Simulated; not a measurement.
Input and command of a plane-wave DFT calculation:

```yaml
crystal:
  lattice:
    - [2.9764078225, 0.0, 0.0]
    - [0.0, 2.9764078225, 0.0]
    - [0.0, 0.0, 27.9292234676]
  atoms:
    - { symbol: Ru, position: [0.5, 0.5, 0.3043407207] }
    - { symbol: Al, position: [0.0, 0.0, 0.3576255503] }
    - { symbol: Ru, position: [0.5, 0.5, 0.4109103798] }
    - { symbol: Al, position: [0.0, 0.0, 0.4633640882] }
    - { symbol: Ru, position: [0.5, 0.5, 0.5161545896] }
    - { symbol: Al, position: [0.0, 0.0, 0.5690027741] }
    - { symbol: Ru, position: [0.5, 0.5, 0.61914091] }
    - { symbol: O, position: [0.5, 0.8333333333, 0.6954016124] }
basis:
  ecutwfc: 420
kpoints:
  mp_grid: { grid: [10, 10, 1] }
hamiltonian:
  xc: pbesol
scf:
  occupations: { method: gaussian, width: 0.1 }
output:
  forces: true
  stress: true
  eigenvalues: true
  write_density: true
  write_potential: true
  elf: true
  volumetric_format: npy
efield:
  axis: 3
  dipole_correction: true
  ramp_width: 0.04
```

```bash
dft run input.yaml --threads 2 --pin off --max-ram 5120MiB --backend cpu --events-out ev --progress --plain --runs-dir out
```

Processor: AMD EPYC 7R43 64-Core Processor (Zen 3), 2 threads, on a host shared with other jobs.

Problem. Estimate time, memory and problem size.

Solution. About 28 s on 2 threads of AMD EPYC 7R43 64-Core Processor (Zen 3) (shared host), peak memory 0.69 GiB. It solves 48 bands at 36 k points (the mesh reduced by symmetry) with about 4697 plane waves, in 10 SCF iterations.
